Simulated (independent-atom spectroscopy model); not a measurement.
Simulated ion backscattering from a thin film (Rutherford cross sections with L'Ecuyer screening, mean atomic weights, no energy loss or resonances); ideal resolution, and atoms about as light as the ion give no peak. Conditions: 2 MeV ⁷Li ions, scattering angle 160°.

Question: Which composition gives this spectrum?

```tsv
energy (keV)	relative intensity
321	1.1
1599	22.6
1669	100.0
```

In this model the signal per atom, relative to the largest, is 0.0114 for the peak at 321, 0.678 for the peak at 1599, 1.00 for the peak at 1669.

A. Sm₃SbO₇
B. Sm₂SbO₂
C. SmSbO₄
D. Sm₃SbO₃

Answer: D. Assignments: 321 O, 1599 Sb, 1669 Sm. Intensity over signal per atom gives O 1.1/0.0114 ≈ 100, Sb 22.6/0.678 ≈ 33, Sm 100.0/1.00 ≈ 100, in the ratio 3 : 1 : 3.
